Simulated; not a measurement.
Given:

VMo (space group Cmmm)

```
CELL_PARAMETERS angstrom
      1.52564    -2.19743     0.00000
      1.52564     2.19743     0.00000
      0.00000     0.00000     4.20706
ATOMIC_POSITIONS crystal
  V  0.50000 0.50000 0.50000
  Mo 0.00000 0.00000 0.00000
```

E(V) scan at fixed shape, V₀ the volume above. Symmetry pins the atoms to their sites.

These are PBEsol (plane waves to 420 eV, PAW, scalar-relativistic) values and carry that method's errors. k mesh 18×18×11 (Γ-centred), Fermi-Dirac smearing 0.05 eV. The energy includes the smearing's −TS. Stress and pressure are positive under compression. With the shape held, the modulus is that of even scaling; a crystal free to change shape is softer. This structure of VMo comes from the Materials Project and wasn't matched to a measured cell, so whether it has been observed is unchecked. VMo is run without spin polarisation. VMo was relaxed with its symmetry unable to fall. The zero of ΔE is the relaxed starting cell.

The scan covers V/V₀ from 0.940 to 1.060 in 13 points.

**Question.** What bulk modulus at fixed cell shape B₀ follows from a third-order Birch-Murnaghan fit?

**Answer.** 240 GPa.

**Question.** What is the fitted pressure derivative B₀′?

**Answer.** 4.0.

(Under strain, the slope of the energy per volume gives the stress and its curvature an elastic modulus.)
